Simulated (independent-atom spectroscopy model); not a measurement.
Model calculation of the specular X-ray reflectivity by Parratt recursion with Névot-Croce roughness and Henke factors; no beam divergence or background; θ is the grazing angle of incidence, not 2θ. Photon energy 8047.8 eV (λ = 1.5406 Å).

Question: A film of Ag lies on GaAs (density 5.32 g/cm³, roughness 0.61 nm). What thickness, density and surface roughness give this curve?

```tsv
θ (°)	log₁₀ R
0.1	-0.02
0.15	-0.03
0.2	-0.04
0.25	-0.06
0.3	-0.08
0.35	-0.15
0.4	-0.25
0.45	-0.42
0.5	-0.71
0.55	-1.16
0.6	-1.77
0.65	-2.07
0.7	-1.90
0.75	-1.81
0.8	-1.86
0.85	-2.01
0.9	-2.27
0.95	-2.61
1	-2.92
1.05	-2.94
1.1	-2.80
1.15	-2.72
1.2	-2.72
1.25	-2.81
1.3	-2.96
1.35	-3.18
1.4	-3.40
1.45	-3.51
1.5	-3.47
1.55	-3.40
1.6	-3.36
1.65	-3.38
1.7	-3.46
1.75	-3.59
1.8	-3.73
1.85	-3.86
1.9	-3.91
1.95	-3.90
2	-3.88
2.05	-3.87
```

Answer: The curve was made with thickness 9.66 nm, density 10.17 g/cm³ and roughness 0.12 nm. In a fit the fringe spacing fixes the thickness, the fringe contrast, and the critical angle where the film's is the higher one, the density, and the decay at high angle the roughness. Three successive clear minima on this grid, from 1.05° to 1.9°, give λ/(2Δsin θ) ≈ 10 nm without a refraction correction.
